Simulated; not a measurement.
In plane-wave PAW HSE06, GaN in the rock salt structure (Fm-3m) relaxes to a = 4.210 Å. Ga has 6 nearest neighbours from 2.11 Å (octahedral); N has 6 nearest neighbours from 2.11 Å (octahedral).

It is gapped at this level: 1.94 eV (indirect). The valence maximum lies on the K–Γ line, 53 % of the way from K and the conduction minimum at X (3 equivalent valleys). Gap from HSE06 with spin–orbit coupling: 1.94 eV (at the special points and the edges found without it).

The bulk modulus is 250 GPa. Bader charges are Ga +1.78, N -1.78 e.

This is a known high-pressure phase of the composition, computed here at zero pressure and temperature. Symmetry was held in the HSE06 relaxation; its stability against distortions is not shown here. The hybrid was solved on a coarse mesh, the path and, where they were found, the r²SCAN edge points; its band edges are the extreme levels among these. Spin–orbit coupling is left out wherever it is not named.

Potentials: the earlier of the program's two PAW sets. The files were generated under PBE; for other functionals the program regenerates the frozen cores, and for LDA and PBEsol the local potential too.
